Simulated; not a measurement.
LaAs (rock salt, Fm-3m) is relaxed with PBEsol (plane waves, PAW). What lattice parameters of the conventional cell result?

a = 6.110 Å.

Is it a metal or does it have a gap at this level?

No gap at this level.

The workflow started from a Materials Project entry (that database holds measured and hypothetical structures alike); the Crystallography Open Database files this formula in space group No. 225, but the cells were not matched. Its standing as an ambient phase is unchecked. Symmetry was held in the PBEsol relaxation; of distortions, only those at the zone centre were tested. Spin–orbit coupling is left out wherever it is not named.

Potentials: the later of the program's two PAW sets.
